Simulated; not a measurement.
A generator proposed this cell of TiSi6Mo2.

```cif
data_structure
_symmetry_space_group_name_H-M 'Immm'
_symmetry_Int_Tables_number 71
_cell_length_a 3.3731
_cell_length_b 8.2863
_cell_length_c 10.1194
_cell_angle_alpha 90.000
_cell_angle_beta 90.000
_cell_angle_gamma 90.000
_cell_volume 282.84
loop_
_atom_site_label
_atom_site_type_symbol
_atom_site_symmetry_multiplicity
_atom_site_Wyckoff_symbol
_atom_site_fract_x
_atom_site_fract_y
_atom_site_fract_z
_atom_site_occupancy
Ti1 Ti 2 a 0.00000 0.00000 0.00000 1
Si1 Si 8 l 0.50000 0.16700 0.16667 1
Si2 Si 4 g 0.00000 0.66700 0.00000 1
Mo1 Mo 4 i 0.50000 0.50000 0.16667 1
```

The calculation used DFT PBE, scalar-relativistic, plane waves, PAW. Plane waves to 420 eV, a k mesh through Γ of 6×6×6 on the computed 9-atom cell and Gaussian smearing (0.10 eV); no spin polarisation.

Formation energies are uncorrected and refer to the elements' standard structures at the same level.

**Question.** Estimate its pressure, forces and energy as it stands.

**Answer.** The pressure is -17.8 GPa (the mean over three directions, positive in compression), the largest force is 0.47 eV/Å, and the energy is −0.34 eV/atom against the elements. The shortest distance is 2.75 Å.

**Question.** Is it a good guess?

**Answer.** A fair one: relaxing gains about 0.12 eV/atom (the start's value is from the coarse mesh, so the gain is rough) in 10 ionic steps and ends at −0.46 eV/atom on the finer mesh. The symmetry stays Immm (No. 71). The volume per atom shrinks by 12.2 %, from 15.7 to 13.8 Å³. The shortest distance goes from 2.75 Å (Si–Si) to 2.62 Å (Si–Mo and Si–Si). Conventional cell: a = 3.210 Å, b = 7.986 Å, c = 9.686 Å. Around Ti lie 10 Si at 2.65–2.66 Å, 2 Ti at 3.21 Å and 2 Mo at 3.23 Å; Si on a site of symmetry m is surrounded by 3 Mo at 2.62–2.67 Å, 5 Si at 2.62–2.66 Å, 2 Ti at 2.65 Å and 4 Si at 3.21–3.28 Å; Mo is surrounded by 10 Si at 2.62–2.67 Å, 3 Mo at 3.21–3.23 Å and 1 Ti at 3.23 Å; 1 more site not described.

The last run used a 12×12×12 mesh for its 9-atom cell and Gaussian smearing of 0.10 eV. The relaxation can't lower the symmetry of the start, and the grade says only how near the guess is to its own end. A later test with randomly moved atoms came back to the same energy, though modes that don't fit the test's cell weren't probed.

Wall time of the runs with 9 atoms in the input, where recorded: PBE single point (2 runs), 3.8 to 17 s each; PBE cell relaxation (2 runs), 23 s to 1.9 min each. They ran on 4 threads of Arm Neoverse V2. Launch command: `dft run input.yaml --threads 4 --pin off --max-ram 8192MiB --backend cpu --events-out ev --progress --plain --runs-dir out`. This isn't a like-for-like benchmark. The hosts were shared with other jobs. The program was a development build.
